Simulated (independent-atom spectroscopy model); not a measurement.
X-ray reflectivity of Sc / Au / WS₂ / Si

Simulated: specular X-ray reflectivity by Parratt recursion with Névot-Croce roughness and Henke factors; no beam divergence or background; θ is the grazing angle of incidence, not 2θ. Photon energy 10000 eV; layers from the top.

```tsv
layer	density (g/cm³)	thickness (nm)	roughness of its top (nm)
Sc	2.96	36.1	0.42
Au	19.08	8.01	0.15
WS₂	7.38	23	0.23
Si	2.33	substrate	0.97
```

| θ (°) | log₁₀ R |
| --- | --- |
| 0.06 | -0.01 |
| 0.07 | -0.02 |
| 0.08 | -0.02 |
| 0.09 | -0.02 |
| 0.1 | -0.03 |
| 0.11 | -0.03 |
| 0.12 | -0.03 |
| 0.13 | -0.04 |
| 0.14 | -0.05 |
| 0.15 | -0.05 |
| 0.16 | -0.06 |
| 0.17 | -0.08 |
| 0.18 | -0.10 |
| 0.19 | -0.14 |
| 0.2 | -0.25 |
| 0.21 | -0.80 |
| 0.22 | -0.80 |
| 0.23 | -0.29 |
| 0.24 | -0.26 |
| 0.25 | -0.35 |
| 0.26 | -0.52 |
| 0.27 | -0.50 |
| 0.28 | -0.33 |
| 0.29 | -0.25 |
| 0.3 | -0.25 |
| 0.31 | -0.28 |
| 0.32 | -0.34 |
| 0.33 | -0.38 |
| 0.34 | -0.36 |
| 0.35 | -0.31 |
| 0.36 | -0.28 |
| 0.37 | -0.28 |
| 0.38 | -0.32 |
| 0.39 | -0.36 |
| 0.4 | -0.41 |
| 0.41 | -0.44 |
| 0.42 | -0.43 |
| 0.43 | -0.41 |
| 0.44 | -0.41 |
| 0.45 | -0.45 |
| 0.46 | -0.53 |
| 0.47 | -0.63 |
| 0.48 | -0.74 |
| 0.49 | -0.80 |
| 0.5 | -0.82 |
| 0.51 | -0.82 |
| 0.52 | -0.85 |
| 0.53 | -0.93 |
| 0.54 | -1.08 |
| 0.55 | -1.31 |
| 0.56 | -1.59 |
| 0.57 | -1.85 |
| 0.58 | -2.00 |
| 0.59 | -2.03 |
| 0.6 | -2.02 |
| 0.61 | -2.03 |
| 0.62 | -2.11 |
| 0.63 | -2.26 |
| 0.64 | -2.41 |
| 0.65 | -2.44 |

The reflectivity stays below one half from 0.38° on. Away from its ends the grid shows 4 minima deeper than 0.02 in log₁₀ R, and log₁₀ R is -2.4 at 0.65°.
